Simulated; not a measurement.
## Convergence of TaTi₃ with the smearing width on a coarse mesh

Theory: DFT PBE, scalar-relativistic, plane waves, PAW.

```cif
data_structure
_symmetry_space_group_name_H-M 'P 1'
_symmetry_Int_Tables_number 1
_cell_length_a 4.6196
_cell_length_b 4.6196
_cell_length_c 4.6196
_cell_angle_alpha 60.000
_cell_angle_beta 60.000
_cell_angle_gamma 60.000
_cell_volume 69.71
loop_
_atom_site_label
_atom_site_type_symbol
_atom_site_fract_x
_atom_site_fract_y
_atom_site_fract_z
_atom_site_occupancy
Ti1 Ti 0.25000 0.25000 0.25000 1
Ti2 Ti 0.75000 0.75000 0.75000 1
Ti3 Ti 0.50000 0.50000 0.50000 1
Ta1 Ta 0.00000 0.00000 0.00000 1
```

The plane-wave cutoff is 420 eV, the Γ-centred k-mesh is 6×6×6 and the spin treatment is unpolarised.

The atoms stay fixed while the smearing width on a coarse mesh is varied. ΔE is the energy extrapolated to zero smearing, less that of the reference run (12×12×12 Γ-centred mesh, Gaussian smearing 0.1 eV). The cell isn't necessarily relaxed at this level. Spin–orbit coupling is left out. Pressure is positive in compression.

| rule, width (eV) | ΔE (meV/atom) | ΔF, free energy (meV/atom) | P (GPa) |
| --- | --- | --- | --- |
| Gaussian 0.01 | -2.14 | 3.35 | 0.35 |
| Gaussian 0.05 | -2.37 | 1.65 | 0.16 |
| Gaussian 0.1 | -2.72 | -2.63 | 0.08 |
| Gaussian 0.2 | ? | ? | ? |
| Gaussian 0.4 | -6.24 | -79.6 | 0.51 |

Question: Fill in the withheld rows.

Answer: The withheld rows:

```
rule, width (eV)  ΔE (meV/atom)  ΔF, free energy (meV/atom) P (GPa)
    Gaussian 0.2          -3.23                       -18.8     0.07
```

Timing: 5 timed runs behind this (PBE single point; inputs of 4 atoms) took 1.1 s of wall time each, on 2 threads (processor not recorded). The program was a development build.
